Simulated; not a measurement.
W$_{2}$C in space group P-3m1 (No. 164; C on 1a, W on 2d) at seven volumes, plane-wave PAW r²SCAN, shape and atoms relaxed at each. One row is withheld.

```tsv
V (Å³/atom)	P (GPa)
11.368	37.73
11.743	?
12.118	10.63
12.493	0.00
12.867	-9.17
13.242	-16.88
13.617	-23.41
```

Question: Fit the shown pressures and predict the withheld one.

Answer: P = (3/2)B₀(x^(7/2) − x^(5/2))[1 + (3/4)(B′ − 4)(x − 1)] with x = (V₀/V)^(2/3). Least squares on the six rows gives V₀ = 12.491 Å³/atom, B₀ = 327 GPa, B′ = 4.29. At V = 11.743, x = 1.0420 and P = 23.06 GPa. The run itself gave 22.93 GPa.

Symmetry was held in the r²SCAN relaxation; of distortions, only those at the zone centre were tested. No spin polarisation was allowed. Spin–orbit coupling is left out wherever it is not named.

Potentials: the later of the program's two PAW sets.
